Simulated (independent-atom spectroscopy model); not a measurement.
**Angle-resolved photoemission from 0.77 nm Zr on SiC**

Simulated: angle-resolved photoelectron peak ratio of a uniform film on a substrate, with effective attenuation lengths from TPP-2M inelastic mean free paths (nominal band gaps) corrected for elastic scattering by the single-scattering albedo, Dirac-Hartree-Slater cross sections, magic-angle geometry in the dipole approximation. Angles are from the surface normal. Film Zr (6.39 g/cm³) on SiC (3.21 g/cm³), photon energy 1253.6 eV, peaks Zr 3p3/2 (film) and C 1s (substrate).

Attenuation lengths: 1.63 nm for the film peak in the film, 1.69 nm for the substrate peak in the film and 1.93 nm in the substrate.

The ratio is R = R∞·[1 − exp(−d/(L_f cos θ))]/exp(−d/(L_s cos θ)), with L_f and L_s the first two lengths and R∞ = 3.292 the ratio of the bulk signals, which holds the third.

| emission angle (°) | film/substrate ratio |
| --- | --- |
| 0 | 1.95 |
| 10 | 1.99 |
| 20 | 2.11 |
| 30 | 2.34 |
| 40 | 2.74 |
| 45 | 3.05 |
| 50 | 3.48 |
| 55 | 4.08 |
